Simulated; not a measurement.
The relaxed structure here is a generated cell of Al2Cu: the first start was made by placing the elements on the sites of a structure type, and the end was not matched to a known phase here, so it may be hypothetical. Known forms of Al2Cu include space group No. 140.

The end point of a relaxation of Al2Cu. These are r2SCAN (plane waves to 500 eV, PAW, scalar-relativistic) values and carry that method's errors.

```cif
data_Al8Cu4
_chemical_formula_sum 'Cu4 Al8'
_space_group_name_H-M_alt 'P 1'
_space_group_IT_number 1
_cell_length_a 6.23280
_cell_length_b 6.23280
_cell_length_c 5.78045
_cell_angle_alpha 90.000
_cell_angle_beta 90.000
_cell_angle_gamma 54.864
loop_
_space_group_symop_operation_xyz
  'x, y, z'
loop_
_atom_site_label
_atom_site_type_symbol
_atom_site_fract_x
_atom_site_fract_y
_atom_site_fract_z
_atom_site_occupancy
Cu1 Cu 0.88070 0.88070 0.00000 1
Cu2 Cu 0.38070 0.38070 0.50000 1
Cu3 Cu 0.11930 0.11930 0.00000 1
Cu4 Cu 0.61930 0.61930 0.50000 1
Al1 Al 0.81548 0.18452 0.68539 1
Al2 Al 0.18452 0.81548 0.31461 1
Al3 Al 0.68452 0.31548 0.18539 1
Al4 Al 0.31548 0.68452 0.81461 1
Al5 Al 0.49742 0.00258 0.75000 1
Al6 Al 0.00258 0.49742 0.25000 1
Al7 Al 0.50258 0.99742 0.25000 1
Al8 Al 0.99742 0.50258 0.75000 1
```

Task: Determine the symmetry and give the standard cell with its independent sites.

Result: Space group Cmce (No. 64); a = 11.0639 Å, b = 5.7429 Å, c = 5.7804 Å, α = 90.00°, β = 90.00°, γ = 90.00°

```tsv
atom	site	symmetry	x	y	z
Cu	8d	2..	0.1193	0.0000	0.0000
Al	8f	m..	0.0000	0.3155	0.1854
Al	8e	.2.	0.2500	0.2474	0.2500
```

Task: Give the shortest distances between elements (the closest pairs, up to four, under 3.6 Å).

Result: Al–Cu 2.48 Å; Cu–Cu 2.64 Å; Al–Al 2.82 Å.

```json
{
 "volume_per_atom": "15.30 Å³",
 "band_gap": "no gap (metallic)",
 "Density of states at the Fermi level": "about 0.17 states/eV/atom (0.05 eV Fermi–Dirac broadening, 8×8×7 k-mesh)"
}
```

No spin polarisation in the result.

The run could not lose the symmetry of its start, so the end can be a saddle point.
